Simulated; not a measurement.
hypothetical WGe$_{2}$ (fluorite type, space group Fm-3m)

```yaml
crystal:
  lattice:
    - [0.00000, 3.02420, 3.02420]
    - [3.02420, 0.00000, 3.02420]
    - [3.02420, 3.02420, 0.00000]
  atoms:
    - { symbol: W, position: [0.00000, 0.00000, 0.00000] }
    - { symbol: Ge, position: [0.25000, 0.25000, 0.25000] }
    - { symbol: Ge, position: [0.75000, 0.75000, 0.75000] }
```

The slice is a {100} plane (indices of the conventional cell) through the point (0.000, 0.000, 0.000) (fractional), spanned by u = [100] and v = [0 1 -1] in vectors of this cell: u (4.28 Å) and v (4.28 Å, at 90° to u). It covers one period; positions are fractions (u, v).

These are PBEsol (plane waves to 420 eV, PAW, scalar-relativistic) values and carry that method's errors. k mesh 13×13×13. These are valence fields of a PAW run, semicore shells included where kept as valence: close to a nucleus they are smooth pseudo fields. Spin-orbit coupling is left out, though W is heavy. WGe2 is run without spin polarisation. WGe2 was placed on the fluorite prototype; in this space group it isn't among the measured cells at hand, so it is a hypothetical phase, unless it forms under other conditions. WGe2 was relaxed with its symmetry unable to fall.

Question: Sketch the electron localisation function (ELF) on this plane as a map.

Answer: 
```
|xxxx984334555555555433489xxx|
|xxx99743344555555544334799xx|
|xx9985323444444444443235899x|
|9998532233444444444332235899|
|8875322233333333333332223578|
|5443222223322222223322222344|
|3332222222222111222222222233|
|3333332222111111111222233333|
|4444333221110000011122333444|
|5544433211000000000112334445|
|5554432211000000000112234455|
|5554432210000000000012234455|
|5554432110000000000011234455|
|5554432110000000000011234455|
|5554432110000000000011234455|
|5554432210000000000012234455|
|5554432211000000000112234455|
|5544433211000000000112334445|
|4444333221110000011122333444|
|3333332222111111111222233333|
|3332222222222111222222222233|
|5443222223322222223322222344|
|8875322233333333333332223578|
|9998532233444444444332235899|
|xx9985323444444444443235899x|
|xxx99743344555555544334799xx|
|xxxx984334555555555433489xxx|
|xxxx985334555555555433589xxx|
```
Scale: ten equal steps from 0.01 (start of '0') to 0.71 (end of '9'), in the order '0123456789'. Values: electron localisation function (ELF). The map has 28 points along u (one character each, u = 0 at the left) and 28 along v (v = 0 in the bottom row). Points within 0.5 Å of a nucleus are blanked (x), as the pseudised field means little there.
